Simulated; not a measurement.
An input:

Input:
```yaml
crystal:
  lattice:
    - [1.6602152256, -6.6336449253, 0.0]
    - [1.6602152256, 6.6336449253, 0.0]
    - [0.0, 0.0, 3.0573509895]
  atoms:
    - { symbol: Si, position: [0.7015359922, 0.2984640078, 0.75] }
    - { symbol: Si, position: [0.2984640078, 0.7015359922, 0.25] }
    - { symbol: B, position: [0.4687804512, 0.5312195488, 0.25] }
    - { symbol: B, position: [0.5312195488, 0.4687804512, 0.75] }
    - { symbol: Ti, position: [0.0933685396, 0.9066314604, 0.25] }
    - { symbol: Ti, position: [0.9066314604, 0.0933685396, 0.75] }
kpoints:
  mp_grid: { grid: [13, 13, 13] }
basis: { xc_grid: 2 }
hamiltonian:
  xc: pbe
  pseudopotentials: { paw: { folder: ./paw }, kind: paw }
scf:
  occupations: { method: gaussian, width: 0.05 }
relax:
  f_tol: 0.01
  max_steps: 60
  cell: { stress_tol: 0.03 }
output: { eigenvalues: true }
```

Q: How many symmetry operations and irreducible k-points will the run report?

A: 8 operations, 343 of 2197 k-points.

Q: With a cutoff of 420 eV, how many plane waves at Γ?

A: 1337.

It took about 3.0 core-minutes (a rough figure) on shared server cores.

Space group Cmcm. The start of the workflow was typed in or built on a structure type; neither database checked (COD, Materials Project) lists it. Whether it is the stable phase at ambient conditions was not checked. The cell was relaxed with PBE under the symmetry of its start; its stability against distortions is not shown here. The run is not spin-polarised.

Potentials: the earlier of the program's two PAW sets.

The program is a plane-wave DFT code.
